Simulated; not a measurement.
A generated cell, not matched to a known phase here, of TiSe2: P4₂/mnm (No. 136), tP6, rutile type; a = b = 6.1532 Å, c = 3.4630 Å, α = β = γ = 90.00°; Ti 2a (0.000, 0.000, 0.000); Se 4g (0.202, 0.202, 0.500). The numbers are results of PBEsol (plane waves to 420 eV, PAW, scalar-relativistic), not measurements. Element references, the lowest calculated here: Se (P3₁21), Ti (P6₃/mmc).

### Question
Predict the formation energy of this P4₂/mnm form of TiSe2 from the elements from PBEsol.

### Answer
-1.01 eV/atom.

A lower structure of this composition may exist. Known forms of TiSe2 include space group No. 164.

Static energies, no anion corrections, no zero-point energy. Values are rounded to 0.01 eV/atom. Not shown to be the ambient phase of their composition (a lower form may be missing, and a cell relaxed within its start's symmetry can be a saddle point): TiSe2 (P4₂/mnm). The compounds carry no spin polarisation.
